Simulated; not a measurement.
Data:

AlFe:
```
CELL_PARAMETERS angstrom
      2.87426     0.00000     0.00000
      0.00000     2.87426     0.00000
      0.00000     0.00000     2.87426
ATOMIC_POSITIONS crystal
  Fe 0.50000 0.50000 0.50000
  Al 0.00000 0.00000 0.00000
```
The run is spin-polarised.

This is the PBE-relaxed structure.

Problem. All from DFT-PBE with PAW potentials, unless another level is named. Estimate the Bader charges.

Solution. Fe -1.69, Al +1.69 e.

Space group Pm-3m (CsCl type). Symmetry was held in the PBE relaxation. The final state is ferromagnetic, chosen from 4 collinear starts compared on coarse meshes (ties went to the first, and starts can fall back to one state), not a proven ground state.

Potentials: the later of the program's two PAW sets.
